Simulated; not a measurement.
An input (plane waves, PAW) for antifluorite-structured Ac2Si that has something wrong with it:

```yaml
crystal:
  lattice:
    - [0.0, 3.7152680631, 3.7152680631]
    - [3.7152680631, 0.0, 3.7152680631]
    - [3.7152680631, 3.7152680631, 0.0]
  atoms:
    - { symbol: Ac, position: [0.25, 0.25, 0.25] }
    - { symbol: Ac, position: [0.75, 0.75, 0.75] }
    - { symbol: Si, position: [0.0, 0.0, 0.0] }
basis:
  ecutwfc: 600
  ecutrho_ratio: 5
kpoints:
  mp_grid: { grid: [8, 8, 8] }
hamiltonian:
  xc: pbesol
scf:
  max_iter: 80
output:
  forces: true
  stress: true
```

Launched as:
```sh
dft run input.yaml --threads 4 --pin off --max-ram 4096MiB --backend cpu --events-out ev --progress --plain --runs-dir out
```

**Question.** What is wrong with it?

**Answer.** No occupation method. Against the sound input: scf.occupations: {"method": "gaussian", "width": 0.05} → null (the cap on iterations is only a precaution).

What the program printed:

```
Error: YAML parse error: `scf.occupations.method` is required: fixed only where the cell keeps a band gap throughout the run, explicit beside scf.occupations.values (under evaluate: without them), else a smearing such as fermi_dirac (scf.occupations.width is optional; its entry in the input reference gives the default)
```

The input was refused before any iteration. It took about 0.01 core-seconds on a shared host. The run before the change (PBEsol, 600 eV, 8×8×8 mesh) gave:

```tsv
run	P (GPa)	gap on the mesh (eV)	cell moment (μB)	largest force component (eV/Å)
sound	-0.1	metal	–	0.000
```

The start was a prototype's sites filled with these elements, not a measured cell.
